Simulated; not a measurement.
Input:

ZrRu:
```cif
data_RuZr
_chemical_formula_sum 'Zr1 Ru1'
_space_group_name_H-M_alt 'Pm-3m'
_space_group_IT_number 221
_space_group_name_Hall '-P 4 2 3'
_cell_length_a 3.25909
_cell_length_b 3.25909
_cell_length_c 3.25909
_cell_angle_alpha 90.000
_cell_angle_beta 90.000
_cell_angle_gamma 90.000
loop_
_atom_site_label
_atom_site_type_symbol
_atom_site_symmetry_multiplicity
_atom_site_Wyckoff_symbol
_atom_site_fract_x
_atom_site_fract_y
_atom_site_fract_z
_atom_site_occupancy
Zr1 Zr 1 b 0.50000 0.50000 0.50000 1
Ru1 Ru 1 a 0.00000 0.00000 0.00000 1
```

This is the r²SCAN-relaxed structure.

Task: All from r²SCAN in a plane-wave PAW code, unless another level is named. Give the formation energy from the elements (no fitted shifts).

Result: -0.73 eV/atom.

Task: Predict the density of states at the Fermi level.

Result: 0.22 states/eV per atom (mean over ±0.08 eV).

The workflow started from a Materials Project entry (that database holds measured and hypothetical structures alike); the Crystallography Open Database files this formula in space group No. 221, but the cells were not matched. Its standing as an ambient phase is unchecked. Symmetry was held in the r²SCAN relaxation; its stability against distortions is not shown here. No spin polarisation was allowed. The references are the lowest solids computed at this level, not always the standard phases. Spin–orbit coupling is left out wherever it is not named.

Potentials: the later of the program's two PAW sets.
